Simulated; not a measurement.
**How the vibrations of Ta₂Si change with volume**

Method: DFT LDA, scalar-relativistic, plane waves, PAW. Settings: 420 eV plane-wave cutoff, Γ-centred 10×10×10 mesh, Fermi-Dirac smearing of 0.15 eV. No spin polarisation. Phonons by linear response, acoustic sum rule imposed.

Equilibrium structure at this level:
```yaml
crystal:
  lattice:
    - [-3.04674, 3.04674, 2.50526]
    - [3.04674, -3.04674, 2.50526]
    - [3.04674, 3.04674, -2.50526]
  atoms:
    - { symbol: Ta, position: [0.66243, 0.83757, 0.50000] }
    - { symbol: Ta, position: [0.83757, 0.33757, 0.17515] }
    - { symbol: Ta, position: [0.33757, 0.16243, 0.50000] }
    - { symbol: Ta, position: [0.16243, 0.66243, 0.82485] }
    - { symbol: Si, position: [0.25000, 0.25000, 0.00000] }
    - { symbol: Si, position: [0.75000, 0.75000, 0.00000] }
```

In a metal, frequencies depend on the k mesh and the smearing, soft modes most. Spin–orbit coupling is left out, which can shift energies with elements as heavy as these.

Cells at 0.98 and 1.02 times the equilibrium volume were relaxed in shape and atoms as far as symmetry leaves them free; γ = −d ln ν / d ln V, modes matched by rank.

Question: Give the optical frequencies at Γ (cm⁻¹) at the three volumes and the mode Grüneisen parameters.

Answer:
```
0.98 V    V  1.02 V     γ  degeneracy
   118  113     109  1.90           1
   119  115     111  1.85           2
   121  117     114  1.59           2
   163  158     153  1.67           1
   173  166     160  1.88           1
   173  167     160  1.91           1
   173  168     164  1.38           1
   322  313     304  1.47           1
   418  406     395  1.43           2
   437  425     412  1.49           2
   455  439     424  1.76           1
```

Question: What pressures hold the two strained cells, and what bulk modulus follows?

Answer: 4.95 GPa at 0.98 V and -4.47 GPa at 1.02 V, so B = −dP/d ln V ≈ 236 GPa.

Wall time of the runs, where recorded: LDA fixed-volume relaxation (2 runs, 6 atoms), 58 to 59 s each on 2 threads of AMD EPYC 7R43 (Zen 3); LDA cell relaxation (6 atoms), 2.3 min on 2 threads of AMD EPYC (Zen 3); LDA phonon run (3 runs), 8.8 to 9.4 min each on 2 threads of AMD EPYC 7R43 (Zen 3). Launch command: `dft run input.yaml --threads 2 --pin off --max-ram 7168MiB --backend cpu --events-out ev --progress --plain --runs-dir out`. This isn't a like-for-like benchmark. The hosts were shared, and the program was a development build.
